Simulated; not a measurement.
Here is the system:

Relaxed AlOs (CsCl type):

```
AlOs
1.0
    5.94593     0.00000     0.00000
    2.97296     2.97296     0.00000
    2.97296     0.00000     2.97296
Al Os
2 2
Cartesian
  0.00000   0.00000   0.00000
  2.97296   0.00000   0.00000
  7.43241   1.48648   1.48648
  4.45945   1.48648   1.48648
```

The atoms are displaced by Q × the pattern below (from a DFPT mode at R = (0.5, 0.5, 0.5), largest move 1; Q in Å), at fixed cell. It is one choice among 3 degenerate patterns. (q is in reciprocal vectors of the primitive cell; the cell shown is doubled to hold the pattern.)

```
atom      x      y       z
----  -----  -----  ------
Al1   0.000  0.000   1.000
Al2   0.000  0.000  -1.000
```

Atoms not listed stay in place.

Computed with LDA (plane waves to 420 eV, PAW, scalar-relativistic). k mesh 16×16×16 (Γ-centred), Fermi-Dirac smearing 0.05 eV. The energy includes the smearing's −TS. With partly filled bands, energies and forces of such displacements shift with the k mesh and the smearing. AlOs is run without spin polarisation. AlOs was relaxed with its symmetry unable to fall. Spin-orbit coupling is left out, though Os is heavy. This structure of AlOs comes from the Materials Project and wasn't matched to a measured cell, so whether it has been observed is unchecked. ΔE is measured from the undisplaced structure.

The scan covers Q from -0.100 to 0.100 Å in 13 points.

**Question.** Is this a single well or a double well?

**Answer.** A single well with its minimum at or next to zero displacement.

**Question.** Which space group does the distorted structure have?

**Answer.** I4/mmm (No. 139), lowered from Pm-3m.

**Question.** What is the energy change at Q = 0.100 Å?

**Answer.** 134 meV/cell.

**Question.** What harmonic wavenumber does the curvature at Q = 0 give?

**Answer.** 365 cm⁻¹.

(For displaced atoms, the force is minus the slope of the energy, and its curvature is a force constant, which sets phonon frequencies.)
